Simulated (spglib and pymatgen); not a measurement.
InPt3 structure problem

```
InPt3
1.0
    4.01861     0.00000     0.00000
    0.00000     4.01861     0.00000
    0.00000     0.00000     4.01861
In Pt
1 3
Direct
  0.00000   0.00000   0.00000
  0.00000   0.50000   0.50000
  0.50000   0.00000   0.50000
  0.50000   0.50000   0.00000
```

Q: Compute the reciprocal basis b1, b2, b3 (a_i·b_j = 2π δ_ij).

A: rows in 1/Å:
```
1.5635  0.0000  0.0000
0.0000  1.5635  0.0000
0.0000  0.0000  1.5635
```

Zone volume 3.822 Å⁻³.

Q: Reduce the Γ-centred 8×8×8 Monkhorst–Pack mesh by symmetry and time reversal: how many points are left?

A: 35 of 512.

Q: Give a standard band path and its points in this reciprocal basis.

A: Several could match; the one computed here: the path of Hinuma et al. (seekpath, lattice type cP2): Γ–X, X–M, M–Γ, Γ–R, R–X, R–M.

```tsv
point	k1	k2	k3
Γ	0.0000	0.0000	0.0000
X	0.0000	0.5000	0.0000
M	0.5000	0.5000	0.0000
R	0.5000	0.5000	0.5000
```

Structure: Materials Project mp-20516, relaxed with DFT. Worked out with spglib and pymatgen to 0.01 Å.
